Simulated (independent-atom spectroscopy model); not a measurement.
Simulated ion backscattering from a thin film (Rutherford cross sections with L'Ecuyer screening, mean atomic weights, no energy loss or resonances); ideal resolution, and atoms about as light as the ion give no peak. Conditions: 2.3 MeV ⁴He ions, scattering angle 170°.

Question: Which composition gives this spectrum?

| energy (keV) | relative intensity |
| --- | --- |
| 1271 | 1.6 |
| 2055 | 100.0 |

In this model the signal per atom, relative to the largest, is 0.0469 for the peak at 1271, 1.00 for the peak at 2055.

A. Pr₃Al
B. PrAl₂
C. PrAl₃
D. Pr₂Al

Answer: A. Assignments: 1271 Al, 2055 Pr. Intensity over signal per atom gives Al 1.6/0.0469 ≈ 33, Pr 100.0/1.00 ≈ 100, in the ratio 1 : 3.
